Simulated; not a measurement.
AgI (zinc blende, F-43m), a = b = c = 6.348 Å, α = β = γ = 90.00°; the cell used has 2 atoms.

This is the LDA-relaxed structure.

Question: All from LDA (plane waves, PAW), unless another level is named. Predict the Debye temperature from the elastic constants.

Answer: 115 K.

Question: And the elastic constants (relaxed ions, GPa)?

Answer: C11 = 46.4, C12 = 38.8, C44 = 10.8.

Question: What about the zero-point energy?

Answer: 16.2 meV/atom.

The LDA relaxation kept the symmetry of its start. No spin polarisation was allowed. Scalar-relativistic: spin–orbit coupling is off unless named, which matters more the heavier the elements.

Potentials: the earlier of the program's two PAW sets. The files were generated under PBE; for other functionals the program regenerates the frozen cores, and for LDA and PBEsol the local potential too.
